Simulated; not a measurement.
## Data sheet: LiGeN (DFT)

LiGeN:
```xyz
6
Lattice="2.9792 0.0000 0.0000 -1.4896 2.5801 0.0000 0.0000 0.0000 9.3214" Properties=species:S:1:pos:R:3 pbc="T T T"
Li     1.4896     0.8600     6.9284
Li     0.0000     1.7201     2.2677
Ge     0.0000     0.0000     4.6406
Ge     0.0000     0.0000     9.3014
N      0.0000     1.7201     5.6255
N      1.4896     0.8600     0.9648
```

Space group P6_3mc (No. 186); conventional cell a = b = 2.9792 Å, c = 9.3214 Å, α = β = 90.00°, γ = 120.00°.

Method: DFT-PBEsol with PAW potentials. The cell and atoms are relaxed at this level. Other levels are named where they apply.

### Cell and energy

```yaml
volume_per_atom: 11.94 Å³
density: 4.34 g/cm³
Formation energy from the elements (no fitted shifts): -0.38 eV/atom
```

### Electronic structure

```yaml
band_gap: 1.46 eV (indirect)
valence_band_maximum: on the K–Γ line, 55 % of the way from K
conduction_band_minimum: at M (3 equivalent valleys)
smallest_direct_gap_on_the_standard_path: 2.42 eV
electron_effective_mass: 0.41, 0.52, 0.70 mₑ (principal values)
hole_effective_mass: 0.39, 1.4, 13 mₑ (principal values)
HSE06 gap on the PBEsol cell: 2.21 eV
Gap with spin–orbit coupling: 1.45 eV
```

### Mechanics

```yaml
Bulk modulus (Birch–Murnaghan fit): 71.5 GPa
Pressure derivative B′: 4.9
Elastic constants (relaxed ions, GPa): C11 = 255, C12 = 50.3, C13 = 13.0, C33 = 117, C44 = 18.8
mechanical_stability: stable (all eigenvalues of C positive)
hill_bulk_and_shear_moduli: 79.5 and 50.1 GPa
Young's modulus: 124 GPa
Poisson's ratio: 0.24
debye_temperature_from_the_elastic_constants: 491 K
Piezoelectric stress constants (proper, relaxed ions, C/m²): e15 = e24 = -0.67, e31 = e32 = -0.17, e33 = -0.55
```

### Dielectric response

```yaml
Electronic dielectric constant ε∞ (DFPT): 8.93 (xx = yy), 6.08 (zz)
Static dielectric constant ε0 (ions relaxed, cell fixed): 18.3 (xx = yy), 12.5 (zz)
Born charges (a third of the trace): Li +1.22, Ge +1.75, N -2.96 e
Largest static χ(2) component: 50 pm/V
```

### Phonons

```yaml
Highest zone-centre frequency (without LO–TO term): 635 cm⁻¹
zone_centre_stability: no imaginary mode at Γ
```

The first step of the workflow began from a Materials Project structure, measured or hypothetical; the Crystallography Open Database copy checked does not list it. Its standing as an ambient phase is unchecked. Symmetry was held in the PBEsol relaxation. Signs of piezoelectric constants follow the polarity of the cell as given. The references are the lowest solids computed at this level, not always the standard phases (solids in place of the gases). Spin–orbit coupling is left out wherever it is not named.

Potentials: the later of the program's two PAW sets.
